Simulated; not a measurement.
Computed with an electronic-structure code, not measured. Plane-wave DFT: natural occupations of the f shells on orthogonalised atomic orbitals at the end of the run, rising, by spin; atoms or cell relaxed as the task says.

```
cell
1.0
     3.4211    0.0000   -3.7200
     3.4211    0.0000    3.7200
    -1.7106   -6.8537    0.0000
B C Gd
6 4 4
Direct
  0.1087 0.6087 0.4347
  0.6087 0.1087 0.4347
  0.8913 0.3913 0.5653
  0.3913 0.8913 0.5653
  0.0000 0.5000 0.0000
  0.5000 0.0000 0.0000
  0.0526 0.5526 0.2104
  0.5526 0.0526 0.2104
  0.9474 0.4474 0.7896
  0.4474 0.9474 0.7896
  0.0674 0.0674 0.2695
  0.5674 0.5674 0.2695
  0.4326 0.4326 0.7305
  0.9326 0.9326 0.7305
```

Starting moments (μB): Gd number 1 7.57, Gd number 2 7.57, Gd number 3 7.57, Gd number 4 7.57; others 0.

| quantity | value |
| --- | --- |
| cell charge | 0 e |
| spin | collinear |
| scf start | atoms |
| lower state search | off |
| functional | PBE |
| wave cutoff | 420 eV |
| k mesh | 4, 4, 4 |
| k shift | 0, 0, 0 mesh steps |
| gaussian smearing | 0.05 eV |
| task | single point |

Results:

| shell atom | shell element | shell spin | shell occupation 1 (e) | shell occupation 2 (e) | shell occupation 3 (e) | shell occupation 4 (e) | shell occupation 5 (e) | shell occupation 6 (e) | shell occupation 7 (e) |
| --- | --- | --- | --- | --- | --- | --- | --- | --- | --- |
| 11 | Gd | up | 1 | 1 | 1 | 1 | 1 | 1 | 1 |
| 11 | Gd | down | 0.01 | 0.01 | 0.01 | 0.02 | 0.03 | 0.03 | 0.04 |
| 12 | Gd | up | 1 | 1 | 1 | 1 | 1 | 1 | 1 |
| 12 | Gd | down | 0.01 | 0.01 | 0.01 | 0.02 | 0.03 | 0.03 | 0.04 |
| 13 | Gd | up | 1 | 1 | 1 | 1 | 1 | 1 | 1 |
| 13 | Gd | down | 0.01 | 0.01 | 0.01 | 0.02 | 0.03 | 0.03 | 0.04 |
| 14 | Gd | up | 1 | 1 | 1 | 1 | 1 | 1 | 1 |
| 14 | Gd | down | 0.01 | 0.01 | 0.01 | 0.02 | 0.03 | 0.03 | 0.04 |

Caveats: Gd without a U keeps its half-filled shell, but its 4f levels lie too near the Fermi level; occupations loosely converged; open f or d shells may hold a state above the lowest.

Time and hardware: the PBE single point behind this (14 atoms in its input) took 13 s of wall time on 8 threads of Arm Neoverse V2, with a peak memory of 1.2 GiB. Launch command: `dft run input.yaml --threads 8 --pin off --max-ram 14336MiB --backend cpu --events-out ev --progress --plain --runs-dir out`. The host was shared, so the time is rough. The program was a development build.
